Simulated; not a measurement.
In PBE in a plane-wave PAW code, CaCl2 in the rutile structure (P4_2/mnm) relaxes to a = 6.457 Å, c = 4.195 Å. Ca has 6 nearest neighbours from 2.76 Å (octahedral); Cl has 3 nearest neighbours from 2.76 Å (trigonal planar). Its formation energy from the elements is -2.41 eV/atom, with no fitted shifts.

The Kohn–Sham gap is 5.33 eV (direct). The valence maximum lies at Γ and the conduction minimum at Γ. The electron mass is 0.69, 1.2, 1.2 mₑ (principal values). The hole mass is 2.1, 2.1, 2.6 mₑ (principal values).

An equation-of-state fit gives a bulk modulus of 31.2 GPa.

The workflow started from a Materials Project entry (that database holds measured and hypothetical structures alike); the Crystallography Open Database copy checked does not list it. COD files the formula under space group No. 58. Its standing as an ambient phase is unchecked. The PBE relaxation kept the symmetry of its start; whether a distortion lowers the energy is not shown. The references are the lowest solids computed at this level, not always the standard phases (solids in place of the gases).

Potentials: the later of the program's two PAW sets.
